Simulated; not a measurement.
CuCl:
```
CuCl
1.0
    0.00000     2.67871     2.67871
    2.67871     0.00000     2.67871
    2.67871     2.67871     0.00000
Cu Cl
1 1
Cartesian
  0.00000   0.00000   0.00000
  4.01807   4.01807   4.01807
```

Relaxed with r²SCAN.

Problem. Give the Bader charges and basin volumes of the independent atoms, r²SCAN in a plane-wave PAW code.

Solution. 

```csv
atom,Bader charge (e),Bader volume (Å³)
Cu1,+0.64,14.4
Cl2,-0.64,24.0
```

Space group F-43m (zinc blende). The r²SCAN relaxation kept the symmetry of its start. The run is not spin-polarised.

Potentials: the earlier of the program's two PAW sets.
